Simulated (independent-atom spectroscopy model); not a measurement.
## Angle-resolved photoemission from 2.2 nm LiNbO₃ on Al₂O₃

Simulated: angle-resolved photoelectron peak ratio of a uniform film on a substrate, with effective attenuation lengths from TPP-2M inelastic mean free paths (nominal band gaps) corrected for elastic scattering by the single-scattering albedo, Dirac-Hartree-Slater cross sections, magic-angle geometry in the dipole approximation. Angles are from the surface normal. Film LiNbO₃ (4.33 g/cm³) on Al₂O₃ (3.95 g/cm³), photon energy 5414.7 eV, peaks Nb 2p3/2 (film) and Al 1s (substrate).

Attenuation lengths: 4.63 nm for the film peak in the film, 5.69 nm for the substrate peak in the film and 6.94 nm in the substrate.

The ratio is R = R∞·[1 − exp(−d/(L_f cos θ))]/exp(−d/(L_s cos θ)), with L_f and L_s the first two lengths and R∞ = 0.9790 the ratio of the bulk signals, which holds the third.

```tsv
emission angle (°)	film/substrate ratio
0	0.546
10	0.555
20	0.587
30	0.647
40	0.750
45	0.828
50	0.934
55	1.08
```
